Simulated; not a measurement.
MoP:
```yaml
crystal:
  lattice:
    - [3.20677, 0.00000, 0.00000]
    - [-1.60338, 2.77714, 0.00000]
    - [0.00000, 0.00000, 3.17361]
  atoms:
    - { symbol: Mo, position: [0.00000, 0.00000, 0.00000] }
    - { symbol: P, position: [0.33333, 0.66667, 0.50000] }
```

Relaxed with PBEsol. Special points in fractions of this cell's reciprocal vectors: Γ (0.000, 0.000, 0.000); M (0.500, 0.000, 0.000); K (0.333, 0.333, 0.000); A (0.000, 0.000, 0.500); L (0.500, 0.000, 0.500); H (0.333, 0.333, 0.500).

Q: List the band energies nearest the Fermi level at these points for plane-wave PAW PBEsol.

A: In eV from the Fermi level; about four levels below and three above (degenerate sets whole), none deeper than 8.9 eV; points with the same levels are listed once.

```csv
k,below,above
Γ,-4.30 -3.35 -3.35 -0.66,0.30 0.30 4.23 4.23
M,-3.98 -3.84 -1.24 -0.42,1.76 2.44 4.73
K,-5.33 -3.78 -1.55 -0.06,0.69 0.82 7.01
A,-2.74 -2.74 -1.72 -1.72,1.38 2.99 2.99
L,-6.22 -5.32 -4.48 -1.07,1.48 1.90 3.65
H,-7.00 -5.76 -3.23 -1.36,1.59 3.44 4.30
```

Space group P-6m2. The cell was relaxed with PBEsol under the symmetry of its start. The run is not spin-polarised. Scalar-relativistic: spin–orbit coupling is off unless named, which matters more the heavier the elements.

Potentials: the earlier of the program's two PAW sets. The files were generated under PBE; for other functionals the program regenerates the frozen cores, and for LDA and PBEsol the local potential too.
